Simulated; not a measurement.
The relaxed structure here is a generated cell of TiC: the first start was made by placing the elements on the sites of a structure type, and the end was not matched to a known phase here, so it may be hypothetical. Known forms of TiC include space group No. 225.

One stationary structure of TiC. All values below come from PBE (plane waves to 420 eV, PAW, scalar-relativistic).

```cif
data_C4Ti4
_chemical_formula_sum 'C4 Ti4'
_space_group_name_H-M_alt 'P 1'
_space_group_IT_number 1
_cell_length_a 4.76590
_cell_length_b 4.76590
_cell_length_c 4.76590
_cell_angle_alpha 107.714
_cell_angle_beta 107.714
_cell_angle_gamma 113.045
loop_
_space_group_symop_operation_xyz
  'x, y, z'
loop_
_atom_site_label
_atom_site_type_symbol
_atom_site_fract_x
_atom_site_fract_y
_atom_site_fract_z
_atom_site_occupancy
C1 C 0.75000 0.75000 0.00000 1
C2 C 0.25000 0.25000 0.00000 1
C3 C 0.25000 0.75000 0.50000 1
C4 C 0.75000 0.25000 0.50000 1
Ti1 Ti 0.19021 0.69021 0.88042 1
Ti2 Ti 0.30979 0.19021 0.50000 1
Ti3 Ti 0.69021 0.80979 0.50000 1
Ti4 Ti 0.80979 0.30979 0.11958 1
```

Determine the symmetry and give the standard cell with its independent sites.

Space group I4/mcm (No. 140); a = b = 5.6219 Å, c = 5.2578 Å, α = β = γ = 90.00°

```
atom  site  symmetry       x       y       z
----  ----  --------  ------  ------  ------
C       4a       422  0.0000  0.0000  0.2500
C       4b      -42m  0.0000  0.5000  0.2500
Ti      8h      m.2m  0.1902  0.3098  0.0000
```

This is the AFLOW prototype AB_tI16_140_ab_h (B37, as in TlSe).

Give the shortest distances between elements (the closest pairs, up to four, under 3.6 Å).

C–Ti 2.00 Å; C–C 2.63 Å; Ti–Ti 2.80 Å.

```json
{
  "volume_per_atom": "10.39 Å³",
  "density": "4.79 g/cm³",
  "band_gap": "no gap (metallic)",
  "Density of states at the Fermi level": "about 0.51 states/eV/atom (0.05 eV Fermi–Dirac broadening, 12×12×12 k-mesh)"
}
```

No spin polarisation in the result.

The run could not lose the symmetry of its start: the end is stationary, and may be a saddle point rather than a minimum.
